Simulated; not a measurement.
ScCuO2 in space group R-3m (No. 166; Sc on 3b, Cu on 3a, O on 6c) under volume change, plane-wave PAW PBEsol, shape and atoms relaxed at each volume.

```
V (Å³/atom)  E − E(relaxed) (meV/atom)  P (GPa)  gap on the k-mesh (eV)
-----------  -------------------------  -------  ----------------------
11.403                            52.1    15.96                    2.06
11.779                            22.0     9.84                    2.12
12.155                             [?]      [?]                     [?]
12.530                             0.0     0.00                    2.19
12.906                             4.7    -3.94                    2.21
13.282                            18.1    -7.33                    2.22
13.658                             [?]      [?]                     [?]
```

**Question.** What belongs in the gaps?

**Answer.** 
- 12.155, E − E(relaxed) (meV/atom): 5.2
- 12.155, P (GPa): 4.56
- 12.155, gap on the k-mesh (eV): 2.16
- 13.658, E − E(relaxed) (meV/atom): 38.8
- 13.658, P (GPa): -10.25
- 13.658, gap on the k-mesh (eV): 2.22

**Question.** What does a third-order Birch–Murnaghan fit give for V₀, B₀ and B′?

**Answer.** V₀ = 12.53 Å³/atom, B₀ = 141 GPa, B′ = 3.9.

**Question.** How does the gap respond to pressure near equilibrium?

**Answer.** dE_g/d ln V ≈ 0.8 eV, so dE_g/dP = −(dE_g/d ln V)/B₀ ≈ -5.8 meV/GPa (for the gap sampled on this mesh).

The workflow started from a Materials Project entry (that database holds measured and hypothetical structures alike); the Crystallography Open Database files this formula in space group No. 166, but the cells were not matched. Whether it is the stable phase at ambient conditions was not checked. Symmetry was held in the PBEsol relaxation; its stability against distortions is not shown here. The run is not spin-polarised. No Hubbard U is applied.

Potentials: the later of the program's two PAW sets.
